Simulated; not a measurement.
Candidates compared on computed values. An acoustic mirror alternates quarter-wave layers of high and low impedance; the larger the ratio, the fewer layers.

The reference row is bcc Mo. Each row is paired with the reference. Frequency 6 GHz, 2 pairs, polycrystalline averages.

Methods, by column: density: PBEsol, relaxed cell; longitudinal speed: PBEsol, elastic tensor, Hill average.

Runs started from generated cells: bcc Mo; RuAl (set up as B19, ended in the cubic CsCl type). Not checked to be the ambient phase: TiTc (CsCl type); LaZn (CsCl type). Spin–orbit coupling is left out unless named.

```
crystal            density (g/cm³)  v_l (km/s)
-----------------  ---------------  ----------
bcc Mo, reference            10.40        6.57
RuAl (CsCl type)              8.07        6.80
TiTc (CsCl type)              8.38        6.23
LaZn (CsCl type)              6.76        3.61
```

The figures follow from the printed values by these rules: Z = ρ v_l; layer = v_l/4f; ratio = larger Z over smaller Z; isolation ≈ 20 × 2 × log₁₀(ratio), up to a constant set by the substrate.

Q: From the table, find impedance, quarter wave, impedance ratio and isolation for TiTc (CsCl type).

A: 
- Z = 8.38 × 6.23 = 52.21 MRayl
- quarter wave: 6.23 km/s/(4 × 6 GHz) = 260 nm
- impedance ratio: larger of 52.21/68.33 and its inverse = 1.309
- isolation: 20 × 2 × log₁₀(1.309) = 5 dB

Q: Which order results for impedance ratio (highest first)?

A: The same steps for every row:

| crystal | impedance (MRayl) | quarter wave (nm) | impedance ratio | isolation (dB) |
|---|---|---|---|---|
| bcc Mo, reference | 68.33 | 274 | 1.000 | 0 |
| RuAl (CsCl type) | 54.88 | 283 | 1.245 | 4 |
| TiTc (CsCl type) | 52.21 | 260 | 1.309 | 5 |
| LaZn (CsCl type) | 24.40 | 150 | 2.800 | 18 |

By impedance ratio (highest first): LaZn (CsCl type) (2.800 ± 0.089), TiTc (CsCl type) (1.309 ± 0.041), RuAl (1.245 ± 0.039). The ± follows from allowances picked for this note (density 1 %, longitudinal speed 3 %), carried to first order and added in quadrature, each row's own inputs moving alone; ≈ joins neighbours closer than their two ± added in quadrature.

Sputtered films are textured or amorphous and softer than these crystals; shear waves need a mirror of their own. Where several phases of a formula are at hand, those over 0.1 eV/atom above the lowest were not drawn (by r²SCAN where it compared them, else by the largest value; a layered or molecular lowest phase counts only with a dispersion term); other phases could lie lower still. Rows are a sample by related chemistry or structure, familiar materials first, kept where one row at least reaches a ratio of 2.5. Limits of the draw: impedance over 8 MRayl; for moduli and speeds, an anisotropy index under 2.5, no layered crystals; no unfamiliar magnets, and cubic perovskites only if shown or known to be stable. As a rule kept out of such tables: 4f compounds, open-shell compounds run without a Hubbard term, cells found unstable in the tests at hand, cells close to a higher symmetry, and runs set to a pressure or over 12 % in volume from the crystal's fullest run.
